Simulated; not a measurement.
Starting cell, Mg$_{2}$Si (antifluorite type, space group Fm-3m):

```
Mg2Si
1.0
    0.00000     6.36442     6.36442
    3.18221     0.00000     3.18221
    3.18221     3.18221     0.00000
Si Mg
2 4
Direct
  0.00000   0.00000   0.00000
  0.50000   0.00000   0.00000
  0.12500   0.25000   0.25000
  0.62500   0.25000   0.25000
  0.37500   0.75000   0.75000
  0.87500   0.75000   0.75000
```

Scan: atom 5 (Mg, nearest neighbour Si at 2.756 Å; its periodic images, 4.5 Å or more away, move with it) is displaced along Cartesian x, direction (1.000, 0.000, 0.000) in Cartesian axes, by s. The other atoms stay.

The numbers are results of PBE (plane waves to 420 eV, PAW, scalar-relativistic), not measurements. k mesh 7×7×7 (Γ-centred), Fermi-Dirac smearing 0.05 eV. As the smearing reaches across the gap at some points, energies and forces of such displacements shift with the k mesh and the smearing. F∥ is the force on the atom along that direction. Mg2Si was relaxed with its symmetry unable to fall. The PAW data are the program's earlier set.

```
s (Å)   F∥ (eV/Å)
------  ---------
-0.550      2.608
-0.440      2.018
-0.330      1.474
-0.220      0.964
-0.110      0.476
0.000       0.000
0.110      -0.474
0.220      -0.959
0.330      -1.466
0.440      -2.013
0.550      -2.615
```

**Question.** What is the force constant k = d²E/ds² of this move at s = 0?

**Answer.** 4.30 eV/Å². The forces along the line at the two nearest points give (0.476 − (-0.474)) / (2·0.110) = 4.32 eV/Å²; the next pair corrects for the finite step.

(A displaced cell: forces are minus the slopes of the energy, force constants its curvatures, and phonons follow from these.)
